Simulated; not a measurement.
**SrLi$_{2}$Sc$_{4}$Ge, settings compared**

Run with:

```bash
dft run input.yaml --threads 1 --pin off --max-ram 2560MiB --backend cpu --events-out ev --progress --plain --runs-dir out
```

input.yaml:

```yaml
crystal:
  lattice:
    - [-3.242531, 3.242531, 3.84177]
    - [3.242531, -3.242531, 3.84177]
    - [3.242531, 3.242531, -3.84177]
  atoms:
    - { symbol: Ge, position: [0.5, 0.5, 0.0] }
    - { symbol: Sc, position: [0.14205, 0.53335, 0.0] }
    - { symbol: Sc, position: [0.46665, 0.46665, 0.6087] }
    - { symbol: Sc, position: [0.53335, 0.14205, 0.0] }
    - { symbol: Sc, position: [0.85795, 0.85795, 0.3913] }
    - { symbol: Sr, position: [0.0, 0.0, 0.0] }
    - { symbol: Li, position: [0.75, 0.25, 0.5] }
    - { symbol: Li, position: [0.25, 0.75, 0.5] }
  symmetry: { tolerance: 0.0003 }
kpoints:
  mp_grid: { grid: [4, 4, 4], shift: [0, 0, 0] }
magnetization:
  spin_polarized: false
scf:
  occupations: { method: fermi_dirac }
hamiltonian:
  pseudopotentials: { kind: paw }
  xc: r2scan
basis:
  ecutwfc: 500
output:
  forces: true
  stress: true
  eigenvalues: true
  write_density: true
  write_potential: true
  elf: true
  volumetric_format: npy
relax:
  max_steps: 40
  cell: {}
```

Origin of the cell: a known structure type with other elements, at an estimated volume, so it need not be a known compound.

The smearing width isn't typed, so it takes its default of 0.1 eV.

Output of this run (shortened):

```
Pseudopotentials: kind: paw
Pseudopotential: Ge, paw, valence charge 14, recommended cutoff 500 eV (meta_gga), Ge.paw
Pseudopotential: Sc, paw, valence charge 11, recommended cutoff 500 eV (meta_gga), Sc.paw
Pseudopotential: Sr, paw, valence charge 10, recommended cutoff 500 eV (meta_gga), Sr.paw
Pseudopotential: Li, paw, valence charge 3, recommended cutoff 500 eV (meta_gga), Li.paw
Functional definition: r2SCAN
  exchange = r2scan_x(k0 = k0, k1 = k1, a1 = a1)
  correlation = r2scan_c
Crystal: 8 atoms, lattice volume = 161.570 Å³
Basis set: ecut = 500 eV, 4091 PW (Γ), exchange–correlation on 180×180×180 points (64 copies of the dense FFT grid, shifted against one another)
Bands: 45, of which v1, the nominal top of the filled ones, is band 37 counted from 1 (36 counted from 0)
[… 14 lines left out …]
Initial density: superposition of atomic densities (neutral atoms: chi_scale 0, normalization atom), corrected by the library's trained network
Functional: x = r2scan, c = r2scan; τ floored in thin density (d = 2e-4 eV/Å³)
SCF iter   1: F=—  HF=-16819.948760 eV  Δρ=1.08e-2  dr2=2.92e-1  dr2_τ=8.65e-2
SCF iter   2: F=—  HF=-16820.199312 eV  Δρ=4.75e-3  dr2=6.12e-2  dr2_τ=1.81e-3
SCF iter   3: F=—  HF=-16820.197708 eV  Δρ=1.86e-3  dr2=9.06e-3  dr2_τ=2.78e-4
SCF iter   4: F=—  HF=-16820.198112 eV  Δρ=6.78e-4  dr2=1.14e-3  dr2_τ=4.64e-5
SCF iter   5: F=—  HF=-16820.198141 eV  Δρ=2.78e-4  dr2=1.44e-4  dr2_τ=4.76e-6
SCF iter   6: F=—  HF=-16820.198193 eV  Δρ=6.49e-5  dr2=7.51e-6  dr2_τ=4.68e-7
SCF iter   7: F=—  HF=-16820.198155 eV  Δρ=2.06e-5  dr2=8.51e-7  dr2_τ=3.19e-8
SCF iter   8: F=-16820.198155 eV  HF=-16820.198155 eV  Δρ=6.03e-6  dr2=9.03e-8  dr2_τ=2.39e-9
relax step   1: F+E_penalty+E_count = -16820.198155 eV  Δ(F+E_penalty+E_count) = +0.000e0 eV  max|allowed force component| = 2.633e0 eV/Å  Δτ_max = 0.0000 Å  P = +24.632 GPa  Ω = 161.570 Å³ […]
relax step   2: F+E_penalty+E_count = -16823.761682 eV  Δ(F+E_penalty+E_count) = -3.564e0 eV  max|allowed force component| = 1.216e0 eV/Å  Δτ_max = 0.1033 Å  P = +11.941 GPa  Ω = 180.920 Å³ […]
relax step   3: F+E_penalty+E_count = -16825.718647 eV  Δ(F+E_penalty+E_count) = -1.957e0 eV  max|allowed force component| = 5.593e-1 eV/Å  Δτ_max = 0.1110 Å  P = +5.073 GPa  Ω = 194.566 Å³ […]
relax step   4: F+E_penalty+E_count = -16827.201444 eV  Δ(F+E_penalty+E_count) = -1.483e0 eV  max|allowed force component| = 4.122e-1 eV/Å  Δτ_max = 0.1176 Å  P = +0.942 GPa  Ω = 201.073 Å³ […]
relax step   5: F+E_penalty+E_count = -16828.001603 eV  Δ(F+E_penalty+E_count) = -8.002e-1 eV  max|allowed force component| = 3.647e-1 eV/Å  Δτ_max = 0.0586 Å  P = -0.102 GPa  Ω = 199.859 Å³ […]
[… 4 lines left out …]
relax step  10: F+E_penalty+E_count = -16828.970900 eV  Δ(F+E_penalty+E_count) = -1.065e-3 eV  max|allowed force component| = 2.511e-3 eV/Å  Δτ_max = 0.0083 Å  P = -0.005 GPa  Ω = 211.065 Å³ […]
relax step  11: F+E_penalty+E_count = -16829.022884 eV  Δ(F+E_penalty+E_count) = -5.198e-2 eV  max|allowed force component| = 1.438e-3 eV/Å  Δτ_max = 0.0000 Å  P = +0.248 GPa  Ω = 211.065 Å³  stress off target by 3.84e-1 GPa […]
relax step  12: F+E_penalty+E_count = -16829.026245 eV  Δ(F+E_penalty+E_count) = -3.361e-3 eV  max|allowed force component| = 1.642e-2 eV/Å  Δτ_max = 0.0200 Å  P = -0.018 GPa  Ω = 213.777 Å³ […]
relax step  13: F+E_penalty+E_count = -16829.026347 eV  Δ(F+E_penalty+E_count) = -1.014e-4 eV  max|allowed force component| = 9.173e-3 eV/Å  Δτ_max = 0.0151 Å  P = +0.009 GPa  Ω = 214.553 Å³ […]
relax step  14: F+E_penalty+E_count = -16829.027202 eV  Δ(F+E_penalty+E_count) = -8.552e-4 eV  max|allowed force component| = 9.219e-3 eV/Å  Δτ_max = 0.0000 Å  P = +0.009 GPa  Ω = 214.553 Å³  stress off target by 2.41e-2 GPa […]
SCF 14 converged in 6 iterations: F = -16829.027202 eV  dr2 = 5.78e-11
basis re-selected at this cell: Δ(F+E_penalty+E_count) = -8.552e-4 eV, ΔP = -0.000 GPa vs the last step (what re-selecting the basis moved, of the pressure what is left beyond the Pulay corre […]
SCF converged after 6 iterations
Free energy (F): -16829.027202 eV
Harris-Foulkes:  -16829.027202 eV  (|F-HF|=2.55e-11)
Internal energy: -16828.692444 eV  (E = F + TS)
E sigma→0 (E₀):  -16828.859823 eV
Entropy (-TS):   -0.334758 eV (-41.845 meV/atom)
Fermi energy:    6.575085 eV
--- Per-component energies (eV) ---
  E_band       = -1308.095518
  E_kinetic    = 1437.681338
  E_local      = -8078.732118  (includes V_loc(G=0)·N_el)
  E_nonlocal   = 884.144178
  E_hartree    = 3057.446696
  E_xc         = -649.515201
  E_vxc        = -835.405206  (∫ρ·V_xc dr)
  E_paw        = -8648.481103  (= ΣΔE_a)
  E_vpaw       = -883.197385  (= ΣTr[D̂ρ^β])
  E_aug_tail   = -0.000161  (compensation charges beyond the density's cutoff)
  E_vtau       = 52.520436  (kinetic-family band-sum trace: ∫τ·v_τ [+ j·A + Jᵃ·Aᵃ] dr)
  E_ewald      = -4829.050303
  E_core_change = -2.185770  (= ΣΔE_core)
  E_smearing   = -0.334758  (= −TS)
  Σ components = -16829.027202   (vs F -16829.027202, Δ=0.00e0)
--- Forces (eV/Å), atoms counted from 1 ---
  atom   1  Ge     0.000000     0.000000     0.000000
  atom   2  Sc     0.009219    -0.009219     0.000167
  atom   3  Sc    -0.009219    -0.009219    -0.000167
  atom   4  Sc    -0.009219     0.009219     0.000167
  atom   5  Sc     0.009219     0.009219    -0.000167
  atom   6  Sr    -0.000000     0.000000    -0.000000
  atom   7  Li     0.000000     0.000000     0.000000
  atom   8  Li    -0.000000    -0.000000     0.000000
  max |Σ_I F_I| component: 2.30e-17 eV/Å
--- Stress (GPa, compression-positive) ---
        0.024122       0.000000       0.000000
        0.000000       0.024122      -0.000000
        0.000000      -0.000000      -0.020903
  P = ⅓ Tr σ = 0.0091 GPa (0.091 kbar)
--- Relaxed structure (12 steps of the walk, 12 accepted, 2 SCFs on fresh bases) ---
  F+E_penalty+E_count = -16829.027202 eV   max|allowed force component| = 9.219e-3 eV/Å   (the final SCF, on the basis selected at the relaxed cell)
  cell:  # Å, volume = 214.5534 Å³
    - [-4.135875, 4.135875, 3.135744]
    - [4.135875, -4.135875, 3.135744]
    - [4.135875, 4.135875, -3.135744]
  atoms:
    - { symbol: Ge, position: [0.500000, 0.500000, -4.722e-19] }
    - { symbol: Sc, position: [0.197587, 0.632499, -2.775e-17] }
    - { symbol: Sc, position: [0.367501, 0.367501, 0.565088] }
    - { symbol: Sc, position: [0.632499, 0.197587, 2.775e-17] }
    - { symbol: Sc, position: [0.802413, 0.802413, 0.434912] }
    - { symbol: Sr, position: [4.997e-19, -1.042e-18, -4.722e-19] }
    - { symbol: Li, position: [0.75, 0.250000, 0.500000] }
    - { symbol: Li, position: [0.250000, 0.75, 0.500000] }
```

The same input was run again with these changes:

1. `hamiltonian.xc` r2scan → revpbe; `scf.convergence.dr2_threshold` default → 1.0e-06
2. `scf.occupations.width` default → 0.1; `scf.occupations.method` fermi_dirac → cold
3. `hamiltonian.hubbard` default → { sites: [{ species: Ge, l: f, u_eff: 4.0 }] }; `scf.max_iter` default → 80

```tsv
run	end	SCF iterations	volume (Å³/atom)	max force component (eV/Å)	moment (μB)	ΔE(σ→0) (meV/atom)
base	converged	108	26.82	0.009	–	0
1	converged	90	27.97	0.001	–	–
2	converged	110	26.41	0.003	–	0.26
3	input refused	0	–	–	–	–
```

Energies are compared only where functional, datasets, charge and starting cell are the same.

Caveats of the base run: the k mesh is coarse if the cell is a metal; the relaxation held the start's symmetry, so the end may be a saddle point.

Run 1: forces of this functional can be a tenth off on datasets made under PBE; the SCF threshold is loose for forces.

The base run took 3.5 min on 1 thread of Intel(R) Xeon(R) 6975P-C (Granite Rapids) (shared host), peak memory 1.1 GiB, from the program's own first density.
